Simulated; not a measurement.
Starting cell, TlCl (CsCl type):

```yaml
crystal:
  lattice:
    - [7.80012, 0.00000, 0.00000]
    - [3.90006, 3.90006, 0.00000]
    - [3.90006, 0.00000, 3.90006]
  atoms:
    - { symbol: Tl, position: [0.00000, 0.00000, 0.00000] }
    - { symbol: Tl, position: [0.50000, 0.00000, 0.00000] }
    - { symbol: Cl, position: [0.75000, 0.50000, 0.50000] }
    - { symbol: Cl, position: [0.25000, 0.50000, 0.50000] }
```

The atoms are displaced by Q × the pattern below (from a DFPT mode at R = (0.5, 0.5, 0.5), largest move 1; Q in Å), at fixed cell. It is one choice among 3 degenerate patterns. (q is in reciprocal vectors of the primitive cell; the cell shown is doubled to hold the pattern.)

| atom | x | y | z |
|---|---|---|---|
| Cl3 | 0.000 | 0.000 | -1.000 |
| Cl4 | 0.000 | 0.000 | 1.000 |

Atoms not listed stay in place.

Level of theory: PBE (plane waves to 420 eV, PAW, scalar-relativistic). k mesh 9×9×9 (Γ-centred), Fermi-Dirac smearing 0.05 eV. E stands for the smeared free energy. Spin-orbit coupling is left out, though Tl is heavy. TlCl was relaxed with its symmetry unable to fall. The zero of ΔE is the undisplaced structure.

```csv
Q (Å),ΔE (meV/cell)
-0.1000,withheld
-0.0833,12.9
-0.0667,8.2
-0.0500,4.6
-0.0333,2.0
-0.0167,0.5
0.0000,0.0
0.0167,0.5
0.0333,2.0
0.0500,4.6
0.0667,8.2
0.0833,12.9
0.1000,withheld
```

### Question
Fit an even polynomial form (powers 2, 4) to the given rows and predict ΔE at Q = -0.1000.

### Answer
Least squares on the 11 given rows: ΔE = (1817)·Q² + (6002)·Q⁴, in meV/cell with Q in Å; root-mean-square residual 0.01 meV/cell. At -0.1000 the fit gives 18.8 meV/cell; the calculation gives 18.6 meV/cell, so the extrapolation is off by 0.2 (+1.1 %). The quadratic term alone would give 18.2 meV/cell.

(A displaced cell: forces are minus the slopes of the energy, force constants its curvatures, and phonons follow from these.)
